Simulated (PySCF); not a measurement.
A molecule has these computed properties:

| Item | Value |
|---|---|
| highest occupied level (PBE/def2-TZVPD, PySCF; gas phase, geometry TPSSh-D3(BJ)/def2-SVP) | -17.34 eV |
| mean static polarisability (r2SCAN/def2-TZVPD, PySCF; gas phase, geometry TPSSh-D3(BJ)/def2-SVP) | 25.0 bohr³ |
| mean static polarisability (PBE/def2-TZVPD, PySCF; gas phase, geometry TPSSh-D3(BJ)/def2-SVP) | 25.8 bohr³ |
| orbital gap (r2SCAN/def2-TZVPD, PySCF; gas phase, geometry TPSSh-D3(BJ)/def2-SVP) | 7.20 eV |
| highest occupied level (r2SCAN/def2-TZVPD, PySCF; gas phase, geometry TPSSh-D3(BJ)/def2-SVP) | -17.76 eV |
| highest occupied level (B3LYP/def2-TZVPD, PySCF; gas phase, geometry r2SCAN-D4/def2-SVP) | -18.80 eV |
| orbital gap (B3LYP/def2-TZVPD, PySCF; gas phase, geometry r2SCAN-D4/def2-SVP) | 8.74 eV |
| mean static polarisability (B3LYP/def2-TZVPD, PySCF; gas phase, geometry r2SCAN-D4/def2-SVP) | 24.9 bohr³ |
| orbital gap (PBE/def2-TZVPD, PySCF; gas phase, geometry TPSSh-D3(BJ)/def2-SVP) | 6.65 eV |

Q: Which substance is it?
A. H2Se (SMILES [SeH2])
B. O2Se+ (SMILES O=[Se]=O, charge +1, multiplicity 2)
C. F3Se+ (SMILES F[Se+](F)F)
D. BaF+ (SMILES [F][Ba+])

A: C, F3Se+ (SMILES F[Se+](F)F). The others differ: BaF+ (SMILES [F][Ba+]) has highest occupied level -12.57 eV (PBE/def2-TZVPD, PySCF; gas phase, geometry PBE0-D3(BJ)/def2-TZVPD) and mean static polarisability 22.1 bohr³ (PBE/def2-TZVPD, PySCF; gas phase, geometry PBE0-D3(BJ)/def2-TZVPD); O2Se+ (SMILES O=[Se]=O, charge +1, multiplicity 2) has mean static polarisability 32.5 bohr³ (B3LYP/def2-TZVPD, PySCF; gas phase, geometry B3LYP-D3(BJ)/def2-TZVP) and mean static polarisability 28.8 bohr³ (r2SCAN/def2-TZVPD, PySCF; gas phase, geometry r2SCAN-D4/def2-TZVP); H2Se (SMILES [SeH2]) has highest occupied level -5.97 eV (PBE/def2-TZVPD, PySCF; gas phase, geometry ωB97X-D3(BJ)/def2-TZVPD) and highest occupied level -6.23 eV (r2SCAN/def2-TZVPD, PySCF; gas phase, geometry ωB97X-D3(BJ)/def2-TZVPD).
